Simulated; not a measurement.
How far is this Sn₃PbSe₄ from the hull?

Level of theory: DFT PBE, scalar-relativistic, plane waves, PAW. Settings: cutoff 420 eV, Γ-centred meshes spaced at most about 0.3 Å⁻¹ (2π included), Gaussian smearing. No spin polarisation.

Energies over the elements count from the elements' standard structures at the same level, with no fitted energy shifts. The references include grey tin.

All energies are static (0 K, no zero-point motion). Weakly bound directions are ill-defined at this level, which has no dispersion term (SnSe Pnma). These runs have no spin–orbit coupling, which can matter for Pb. The reference form of Se is held partly by dispersion forces, which this level lacks.

The competitors are the elements and 7 reference phases of this chemical system (from databases or known types: PbSe, Sn3Pb, Sn3Se, SnPb, SnPb3, SnSe, SnSe2), relaxed at the same level; other known phases may be missing.

The candidate was reached from: Sn and Pb ordered on rock salt sites.

```
Sn Pb Se
1.0
     4.31291    0.00000    0.00000
     0.00000    6.10193    0.00000
     0.00000    0.00000    8.62971
Sn Pb Se
3 1 4
Direct
  0.00000 0.00000 0.75110
  0.50000 0.50000 0.00000
  0.00000 0.00000 0.24890
  0.50000 0.50000 0.50000
  0.00000 0.50000 0.75620
  0.50000 0.00000 0.00000
  0.00000 0.50000 0.24380
  0.50000 0.00000 0.50000
```

The lowest competing mixture at this composition:

```tsv
phase	space group	source	share of atoms	ΔE_f (eV/atom)
PbSe	Fm-3m (No. 225)	Materials Project	0.2500	-0.565
SnSe	Pnma (No. 62)	COD	0.7500	-0.439
```

**Question.** What are the hull's energy here, the candidate's formation energy and its margin?

**Answer.** The hull lies at -0.470 eV/atom, the weighted sum of the last column. The candidate has -0.463 eV/atom, which is 7 meV/atom above it. The candidate matches no cell in the subsets of the Crystallography Open Database and the Materials Project at hand. Checks: imaginary modes on a 2×1×1 q mesh (to 56i cm⁻¹). So it is a saddle point, neither stable nor metastable.
